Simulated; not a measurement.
## Two runs on GdCu

The cell comes from COD entry 2310294, which wasn't checked; take it as a given geometry.

First run: DFT, r2SCAN, PAW with the program's default frozen-core files, scalar-relativistic.

Command: `dft run input.yaml --threads 1 --pin off --max-ram 3072MiB --backend cpu --events-out ev --progress --plain --runs-dir out` The run took 66 s on 1 thread of Arm Neoverse V1, on a shared host.

```yaml
crystal:
  lattice:
    - [3.502, 0.0, 0.0]
    - [0.0, 3.502, 0.0]
    - [0.0, 0.0, 3.502]
  atoms:
    - { symbol: Gd, position: [0.5, 0.5, 0.5], spin: 7.0 }
    - { symbol: Cu, position: [0.0, 0.0, 0.0] }
magnetization:
  spin_polarized: true
kpoints:
  mp_grid: { grid: [9, 9, 9] }
scf:
  occupations: { method: fermi_dirac, width: 0.05 }
hamiltonian:
  xc: r2scan
  pseudopotentials: { kind: paw }
output:
  forces: true
  stress: true
  efg: { contact_densities: true }
relax:
  f_tol: 0.005
  max_steps: 80
  cell: {}
```

Result: converged; relaxed volume 21.189 Å³/atom; moment 7.18 μB; 49 SCF iterations in all.

Semilocal functionals without a Hubbard term describe localised f shells poorly; where the shell is localised, the real material differs.

Spin–orbit coupling is left out, though it moves levels of the heavy atoms by tenths of an eV or more.

The input is then changed:

```diff
@@ -13,4 +13,5 @@
 scf:
   occupations: { method: fermi_dirac, width: 0.05 }
+  convergence: { dr2_threshold: 1.0e-05 }
 hamiltonian:
   xc: r2scan
```

(1) Predict the outcome of the changed run.

Answers

(1) It converged; energy at zero smearing 0.0 meV/atom from the first run; relaxed volume 21.191 Å³/atom; moment 7.18 μB; 33 SCF iterations in all.
